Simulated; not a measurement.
## K$_{3}$Sb$_{2}$Au$_{3}$: pressure and gap against volume

A database entry relaxed whole under r2SCAN (R-3m):

```
K Sb Au
1.0
     3.12230    1.80266    7.22550
    -3.12230    1.80266    7.22550
     0.00000   -3.60532    7.22550
K Sb Au
3 2 3
Direct
  0.50000 0.50000 0.50000
  0.08009 0.08009 0.08009
  0.91991 0.91991 0.91991
  0.24177 0.24177 0.24177
  0.75823 0.75823 0.75823
  0.50000 0.50000 0.00000
  0.00000 0.50000 0.50000
  0.50000 0.00000 0.50000
```

The cell was scaled uniformly, its shape held, and the atoms relaxed at each volume with plane-wave PAW DFT (r2SCAN, 500 eV, 6×6×6 Γ-centred mesh, fermi-dirac occupations of width 0.020 eV; no spin, no spin-orbit coupling). One row is withheld.

| volume (Å³/atom) | energy over the lowest (meV/atom) | pressure (GPa) | gap over mesh and path (eV) |
| --- | --- | --- | --- |
| 28.671 | 8.8 | 1.65 | 1.078 |
| 29.281 | 3.8 | 1.03 | 1.160 |
| 29.891 | 0.9 | 0.48 | 1.205 |
| 30.501 | 0.0 | 0.01 | 1.247 |
| 31.111 | ? | ? | ? |
| 31.721 | 3.1 | -0.78 | 1.323 |
| 32.331 | 6.6 | -1.09 | 1.357 |

Question: Fit the pressures of the other rows to the third-order Birch-Murnaghan form.

Answer: With f = [(V₀/V)^(2/3) − 1]/2 and P = 3B₀f(1 + 2f)^(5/2)[1 + 3(B₀′ − 4)f/2], least squares gives V₀ = 30.51 Å³ an atom, B₀ = 22.3 GPa and B₀′ = 5.6; the rows miss the fit by less than 0.01 GPa. The slope of the energies differs from these pressures by less than 0.05 GPa.

Question: How does the gap move with volume?

Answer: It runs from 1.08 eV at the smallest volume to 1.36 eV at the largest, not along one parabola: a band edge changes its place in the zone on the way, so no one slope is given.

Question: What does the withheld row hold?

Answer: The fit gives -0.41 GPa at 31.111 Å³; the run gave -0.41 GPa and 0.8 meV an atom. Its gap is 1.286 eV.

Caveats: the shape of the cell was held, so B₀ is an upper bound where the axes differ in stiffness; 0 K, fixed nuclei; the symmetry was kept, and this need not be the phase that is stable at 0 K; one mesh for all volumes; r2SCAN gaps lie as a rule under measured ones; no spin-orbit coupling, which narrows gaps of heavier elements; pressure is positive in compression.

Run times: 8 timed runs behind this (inputs of 8 atoms) needed 3.9 to 7.6 min of wall time each (median 6.1 min), on 2 threads of Arm Neoverse N1. Launch command: `dft run input.yaml --threads 2 --pin off --max-ram 5632MiB --backend cpu --events-out ev --progress --plain --runs-dir out`. The hosts were shared with other jobs. The program was a development build.
